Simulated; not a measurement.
Co: collinear spin orders tried at one geometry (relaxed with PBE), each a single point on a coarse k-mesh and not all checked for lower states; spin gives the starting moment in μB.

A:
```yaml
crystal:
  lattice:
    - [0.00000, 2.53937, 2.53937]
    - [2.53937, 0.00000, 2.53937]
    - [2.53937, 2.53937, 0.00000]
  atoms:
    - { symbol: Co, position: [0.50000, 0.50000, 0.50000], spin: 1.8 }
    - { symbol: Co, position: [0.75000, 0.75000, 0.75000], spin: 1.8 }
```

B:
```yaml
crystal:
  lattice:
    - [3.59122, 0.00000, 0.00000]
    - [0.00000, 3.59122, 0.00000]
    - [0.00000, 0.00000, 5.07875]
  atoms:
    - { symbol: Co, position: [0.25000, 0.00000, 0.87500], spin: 1.8 }
    - { symbol: Co, position: [0.75000, 0.00000, 0.12500], spin: 1.8 }
    - { symbol: Co, position: [0.75000, 0.50000, 0.37500], spin: -1.8 }
    - { symbol: Co, position: [0.25000, 0.50000, 0.62500], spin: -1.8 }
```

C:
```yaml
crystal:
  lattice:
    - [1.79561, 1.03670, 5.86443]
    - [-1.79561, 1.03670, 5.86443]
    - [0.00000, -2.07339, 5.86443]
  atoms:
    - { symbol: Co, position: [0.68750, 0.68750, 0.68750], spin: 1.8 }
    - { symbol: Co, position: [0.31250, 0.31250, 0.31250], spin: 1.8 }
    - { symbol: Co, position: [0.18750, 0.18750, 0.18750], spin: -1.8 }
    - { symbol: Co, position: [0.81250, 0.81250, 0.81250], spin: -1.8 }
```

Problem. Rank these by energy (lowest first), as DFT-PBE with PAW potentials gives it.

Solution. A (0 meV/atom), C (52 meV/atom), B (82 meV/atom)

Largest site moments (Löwdin): A 1.76, B 1.12, C 1.36 μB.

Space group Fd-3m (diamond). The start of the workflow was typed in or built on a structure type; the Crystallography Open Database copy checked does not list it. It is not the phase usual at ambient conditions (space group No. 194). Symmetry was held in the PBE relaxation; whether a distortion lowers the energy is not shown. The runs shown start from the moments given; the last run of the workflow is ferromagnetic, chosen from 4 collinear starts compared on coarse meshes (ties went to the first, and starts can fall back to one state), not a proven ground state.

Potentials: the later of the program's two PAW sets.
